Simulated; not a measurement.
**CrRe₃: distorted cells**

Theory: DFT PBEsol, scalar-relativistic, plane waves, PAW.

Plane waves to 420 eV, a k mesh through Γ of 12×12×12 on the computed 4-atom cell and Gaussian smearing (0.10 eV); no spin polarisation.

Reference cell:

```
Cr Re
1.0
     3.86355    0.00000    0.00000
     0.00000    3.86355    0.00000
     0.00000    0.00000    3.86355
Cr Re
1 3
Direct
  0.00000 0.00000 0.00000
  0.00000 0.50000 0.50000
  0.50000 0.00000 0.50000
  0.50000 0.50000 0.00000
```

Each variant moves atoms of this cell by the vectors given, if any (Å), and then applies a symmetric strain (tensor components, Cartesian axes). The reference cell isn't relaxed at this level. Energies are per atom at zero smearing, counted from the lowest variant. Pressure is positive in compression.

1. strain (xx yy zz yz xz xy, %) -2.44 -2.44 -2.44 0.00 0.00 0.00
2. strain (xx yy zz yz xz xy, %) -1.04 -1.04 -1.04 0.00 0.00 0.00
3. strain (xx yy zz yz xz xy, %) -2.74 -2.74 -2.74 0.00 0.00 0.00
4. strain (xx yy zz yz xz xy, %) -2.42 -2.42 -2.42 0.00 0.00 0.00
5. strain (xx yy zz yz xz xy, %) 2.40 2.40 2.40 0.00 0.00 0.00
6. strain (xx yy zz yz xz xy, %) 2.47 2.47 2.47 0.00 0.00 0.00
7. strain (xx yy zz yz xz xy, %) 0.92 0.92 0.92 0.00 0.00 0.00
8. strain (xx yy zz yz xz xy, %) 1.04 1.04 1.04 0.00 0.00 0.00
9. strain (xx yy zz yz xz xy, %) 2.53 2.53 2.53 0.00 0.00 0.00

(1) Order the variants by energy, lowest first.

(2) Order them by pressure, highest first.

Spin–orbit coupling is left out, which can shift energies with elements as heavy as these. Spin polarisation was left out, and a magnetic state may lie lower.

Answers

(1) 2 (0.0 meV/atom), 4 (20.3 meV/atom), 1 (21.2 meV/atom), 3 (33.7 meV/atom), 7 (61.2 meV/atom), 8 (67.8 meV/atom), 5 (165.4 meV/atom), 6 (171.8 meV/atom), 9 (177.4 meV/atom). Neighbours within 1 meV/atom are level.

(2) 3 (18.25 GPa), 1 (14.33 GPa), 4 (14.00 GPa), 2 (-2.08 GPa), 7 (-19.98 GPa), 8 (-20.90 GPa), 5 (-30.31 GPa), 6 (-30.76 GPa), 9 (-31.15 GPa).

Run times: 9 timed runs behind this (PBEsol single point; inputs of 4 atoms) took 3.4 to 4.8 s of wall time each (median 4.3 s), on one thread (processor not recorded). Launch command: `dft run input.yaml --threads 1 --pin off --max-ram 2560MiB --backend cpu --events-out ev --progress --plain --runs-dir out`. The program was a development build.
